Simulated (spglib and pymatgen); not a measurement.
**Li$_{3}$ClO in Pm-3m**

Space group Pm-3m (No. 221); a = 3.908 Å, b = 3.908 Å, c = 3.908 Å, α = 90.00°, β = 90.00°, γ = 90.00°

```tsv
atom	site	symmetry	x	y	z
Li	3c	4/mm.m	0.0000	0.5000	0.5000
Cl	1a	m-3m	0.0000	0.0000	0.0000
O	1b	m-3m	0.5000	0.5000	0.5000
```

Task: Expand the sites to the full conventional cell.

Result: 5 atoms, in fractional coordinates:

| atom | x | y | z |
|---|---|---|---|
| Li | 0.0000 | 0.5000 | 0.5000 |
| Li | 0.5000 | 0.0000 | 0.5000 |
| Li | 0.5000 | 0.5000 | 0.0000 |
| Cl | 0.0000 | 0.0000 | 0.0000 |
| O | 0.5000 | 0.5000 | 0.5000 |

The structure is the DFT-relaxed one (GGA, GGA+U or r2SCAN) of Materials Project entry mp-985585. (spglib and pymatgen; tolerance 0.01 Å.)
